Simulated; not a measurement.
Convex hull of La–Hf–C

Theory: DFT PBE, scalar-relativistic, plane waves, PAW. Settings: cutoff 420 eV, Γ-centred meshes spaced at most about 0.3 Å⁻¹, and about 0.25 Å⁻¹ or finer for metals (2π included), Gaussian smearing. No spin polarisation.

Formation energies are uncorrected and refer to the elements' standard structures at the same level.

These are static total energies at zero pressure. The k mesh leaves some 4 meV/atom of noise in the energy of each metallic cell. No dispersion correction is applied, so the spacing and binding between layers, chains or molecules are poorly described (La3Hf2C4 P-6m2). Spin–orbit coupling, which can matter for Hf, is left out. The reference form of C is held partly by dispersion forces, which this level lacks.

Database cells and invented structures were relaxed alike (other known phases may be missing); the table has the lowest at each composition. The Crystallography Open Database lists cells of LaC2 in space groups or compositions that no row was matched to. With those missing, distances from the hull are lower bounds, and a phase on this hull needn't be on the true one. The lowest database cell of Hf (-0.001) lies slightly below the reference, and the hull starts from that value.

| phase | lowest structure | reached from | V (Å³/atom) | ΔE_f (eV/atom) | above hull (eV/atom, at least) | gap on mesh (eV) |
| --- | --- | --- | --- | --- | --- | --- |
| LaHf3 | Pm-3m (No. 221) | La3Ga type (Pm-3m) | 25.0 | 0.254 | 0.254 | 0.00 |
| Hf4C | P-3m1 (No. 164) | a cell proposed by chemical analogy | 18.9 | -0.376 | 0.011 | 0.00 |
| Hf3C | Pm-3m (No. 221) | Cu3Au (L1_2) type (Pm-3m) | 17.1 | 0.855 | 1.339 | 0.00 |
| Hf2C | R-3m (No. 166) | anti-cadmium chloride type (R-3m) | 16.5 | -0.645 | 0.000 | 0.00 |
| Hf3C2 | P-3m1 (No. 164) | Al3Ni2 type (P-3m1) | 15.0 | -0.760 | 0.000 | 0.00 |
| La4C3 | Pm-3m (No. 221) | random cell | 26.0 | 1.885 | 2.003 | 0.00 |
| Hf4C3 | I-43m (No. 217) | random cell | 13.4 | -0.061 | 0.744 | 0.00 |
| HfC | Fm-3m (No. 225) | a cell as deposited in COD | 12.6 | -0.918 | 0.000 | 0.00 |
| La2C3 | I-43d (No. 220) | a Materials Project cell | 17.2 | -0.165 | 0.000 | 0.00 |
| Hf2C3 | R-3m (No. 166) | tetradymite type (R-3m) | 10.8 | 0.097 | 0.832 | 0.00 |
| LaC2 | C2/c (No. 15) | random cell | 17.3 | -0.166 | 0.000 | 0.00 |
| HfC2 | P6/mmm (No. 191) | NdAg2 type (P6/mmm) | 9.7 | 0.862 | 1.474 | 0.00 |
| HfC3 | P6_3/mmc (No. 194) | Ni3Sn (D0_19) type (P6_3/mmc) | 11.1 | 0.799 | 1.258 | 0.00 |
| HfC4 | Pmmm (No. 47) | a cell proposed by chemical analogy | 9.8 | 0.310 | 0.678 | 0.00 |
| HfC5 | R-3m (No. 166) | random cell | 9.0 | 0.988 | 1.295 | 0.00 |
| La3Hf2C4 | P-6m2 (No. 187) | Mo3Se2S4 type (P-6m2) | 34.0 | 0.738 | 1.207 | 0.00 |

On the hull of the phases computed: Hf2C, Hf3C2, HfC, La2C3, LaC2. The deepest is HfC at -0.918 eV/atom. Within 10 meV/atom of the hull, too near to call: Hf3C2. Invented structures that reach it: Hf2C, Hf3C2, LaC2.

Hf4C in this cell would release 11 meV/atom by parting into 40.0 % Hf + 60.0 % Hf2C (shares of atoms). LaHf3 in this cell would release 254 meV/atom by parting into 25.0 % La + 75.0 % Hf (shares of atoms). HfC4 in this cell would release 0.68 eV/atom by parting into 60.0 % C + 40.0 % HfC (shares of atoms). Some candidate types were left out of the draw beforehand, so a known form may be missing.
